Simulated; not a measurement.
A: ZrO2 (tetragonal-ZrO2 type, space group P4_2/nmc), a = 3.584 Å, b = 3.584 Å, c = 5.177 Å, α = 90.00°, β = 90.00°, γ = 90.00°
B: WC (WC type, space group P-6m2), a = 2.8985 Å, b = 2.8985 Å, c = 2.8277 Å, α = 90.00°, β = 90.00°, γ = 120.00°
C: ScCuS2 (space group P3m1), a = 3.6993 Å, b = 3.6993 Å, c = 5.9089 Å, α = 90.00°, β = 90.00°, γ = 120.00°

Scan: energy over volume and axial ratio (atoms clamped). One method and one kind of scan serve all of them; meshes and ranges differ. All were relaxed with their symmetry unable to fall. ScCuS2 is run without spin polarisation. Spin-orbit coupling is left out. This is a high-temperature form of ZrO2. WC is run without spin polarisation. ZrO2 is run without spin polarisation.

Problem. Rank these by modulus against c/a change at fixed volume, (3/4V)·∂²E/∂(ln c/a)² (fitted) (lowest first), as PBEsol (plane waves to 420 eV, PAW, scalar-relativistic) gives it.

Solution. C (69 GPa), A (172 GPa), B (368 GPa)

(Under strain, the slope of the energy per volume gives the stress and its curvature an elastic modulus.)
